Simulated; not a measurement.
With PBEsol (plane waves, PAW), TiGeO in the tetragonal phase (P4/nmm; Ti on 2c, Ge on 2a, O on 2c) relaxes to a = 3.316 Å, c = 6.782 Å. Its formation energy from the elements is -1.34 eV/atom, with no fitted shifts.

Electronic character: metallic (no gap). The magnetic state found is non-magnetic (starting moments vanished).

The bulk modulus is 143 GPa.

The start of the workflow was typed in or built on a structure type; neither database checked (COD, Materials Project) lists it. Its standing as an ambient phase is unchecked. The cell was relaxed with PBEsol under the symmetry of its start; whether a distortion lowers the energy is not shown. The workflow began spin-polarised and lost its moments. The volume moved by -19 % from the start of the relaxation. The compound may be a true metal, but semilocal functionals without U, or a wrong spin order, can also close a gap. The references are the lowest solids computed at this level, not always the standard phases (solids in place of the gases). Scalar-relativistic: spin–orbit coupling is off unless named, which matters more the heavier the elements.

Potentials: the earlier of the program's two PAW sets. The files were generated under PBE; for other functionals the program regenerates the frozen cores, and for LDA and PBEsol the local potential too.
